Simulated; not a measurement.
A starting guess for HgS:

```yaml
crystal:
  lattice:
    - [0.00000, 2.96930, 2.96930]
    - [2.96930, 0.00000, 2.96930]
    - [2.96930, 2.96930, 0.00000]
  atoms:
    - { symbol: S, position: [0.75000, 0.75000, 0.75000] }
    - { symbol: Hg, position: [0.00000, 0.00000, 0.00000] }
```

Question: What pressure does PBEsol in a plane-wave PAW code find here?

Answer: -1.8 GPa.

Question: Cell and atoms are relaxed under the start's symmetry. What changes?

Answer: The volume shrinks by 3.1 % and the energy changes by -5 meV/atom; space group F-43m. Structure at the end of this first relaxation, on a coarse k-mesh:
```yaml
crystal:
  lattice:
    - [0.00000, 2.93830, 2.93830]
    - [2.93830, 0.00000, 2.93830]
    - [2.93830, 2.93830, 0.00000]
  atoms:
    - { symbol: S, position: [0.75000, 0.75000, 0.75000] }
    - { symbol: Hg, position: [0.00000, 0.00000, 0.00000] }
```

The PBEsol relaxation kept the symmetry of its start. Scalar-relativistic: spin–orbit coupling is off unless named, which matters more the heavier the elements.

Potentials: the later of the program's two PAW sets.
